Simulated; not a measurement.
## RaMg in the NaTl-type structure

Level of theory: DFT, PBEsol, scalar-relativistic, no spin polarisation; plane waves to 600 eV with PAW datasets, Γ-centred 6×6×6 mesh, 0.05 eV Gaussian smearing; PAW files: the program's generated set soft_2.

```cif
data_structure
_symmetry_space_group_name_H-M 'Fd-3m:1'
_symmetry_Int_Tables_number 227
_cell_length_a 8.4795
_cell_length_b 8.4795
_cell_length_c 8.4795
_cell_angle_alpha 90.000
_cell_angle_beta 90.000
_cell_angle_gamma 90.000
_cell_volume 609.70
loop_
_atom_site_label
_atom_site_type_symbol
_atom_site_symmetry_multiplicity
_atom_site_Wyckoff_symbol
_atom_site_fract_x
_atom_site_fract_y
_atom_site_fract_z
_atom_site_occupancy
Ra1 Ra 8 a 0.25000 0.25000 0.25000 1
Mg1 Mg 8 b 0.00000 0.00000 0.50000 1
```

This is a trial structure made by placing the elements on a prototype's sites, so it needn't be the stable form.

The cell above was scaled in volume, its shape and atoms being fixed by the lattice's symmetry. Energies are counted from the cell above.

```csv
V (Å³/atom),ΔE (meV/atom),P from the stress (GPa)
36.582,4.05,0.85
37.344,1.03,0.41
38.106,0.00,0.01
38.868,0.79,-0.35
39.631,3.22,-0.66
```

Task: Do the energies and the pressures agree? Compare −ΔE/ΔV between neighbouring points (1 meV/Å³ = 0.1602 GPa) with the mean of their pressures.

Result: 
```json
{"interval (Å³/atom)": "36.58 to 37.34", "−ΔE/ΔV (GPa)": "0.6", "mean P (GPa)": "0.6"}
{"interval (Å³/atom)": "37.34 to 38.11", "−ΔE/ΔV (GPa)": "0.2", "mean P (GPa)": "0.2"}
{"interval (Å³/atom)": "38.11 to 38.87", "−ΔE/ΔV (GPa)": "-0.2", "mean P (GPa)": "-0.2"}
{"interval (Å³/atom)": "38.87 to 39.63", "−ΔE/ΔV (GPa)": "-0.5", "mean P (GPa)": "-0.5"}
```
They differ by 0.01 GPa at most.

Task: What do the two routes give for V0, B0 and B0′?

Result: A third-order Birch–Murnaghan fit of the energies: V0 = 38.14 Å³/atom, B0 = 19.0 GPa, B0′ = 3.8. A polynomial of P in ln V, with B = −dP/d ln V at P = 0: V0 = 38.13 Å³/atom, B0 = 18.9 GPa, B0′ = 4.3. B0′ isn't converged to its last digit.

B0·V0 = 19.0 GPa × 38.14 Å³ = 4.52 eV/atom sets the scale: near the minimum ΔE ≈ ½ B0 V0 x², with x = V/V0 − 1, and a pressure of 0.19 GPa squeezes the volume by about 1 %. At the ends of the curve: x = −4.1 % predicts 3.8 meV/atom and the run gives 4.1; x = +3.9 % predicts 3.4 meV/atom and the run gives 3.2. The curve is steeper than the parabola on the compressed side and flatter on the expanded side: the bulk modulus rises with pressure.

Spin–orbit coupling, which matters for such heavy elements, is left out. The run is a metal.

Run times: 5 of the runs behind this (PBEsol single point; inputs of 4 atoms) took 2.5 to 10 s of wall time each (median 2.8 s), on 4 threads (processor not recorded). The program was a development build.
